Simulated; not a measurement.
**Question.** B₂O₃ in space group P3_121 (No. 152; B on 6c, O on 6c, O on 3a) is relaxed with DFT-PBE with PAW potentials. What lattice parameters of the conventional cell result?

**Answer.** a = 4.405 Å, c = 8.896 Å.

**Question.** Give the free coordinates with the occupied sites.

**Answer.** In one choice of origin and axes:

```tsv
atom	site	symmetry	x	y	z
B	6c	1	0.4050	0.1890	0.1094
O	6c	1	0.1197	0.5303	0.4625
O	3a	.2.	0.1831	0.1831	0.0000
```

**Question.** Is it a metal or does it have a gap at this level?

**Answer.** A gap of 6.29 eV, indirect.

The workflow started from a Materials Project entry (that database holds measured and hypothetical structures alike); the Crystallography Open Database files this formula in space group No. 152, but the cells were not matched. Its standing as an ambient phase is unchecked. The PBE relaxation kept the symmetry of its start; whether a distortion lowers the energy is not shown.

Potentials: the later of the program's two PAW sets.
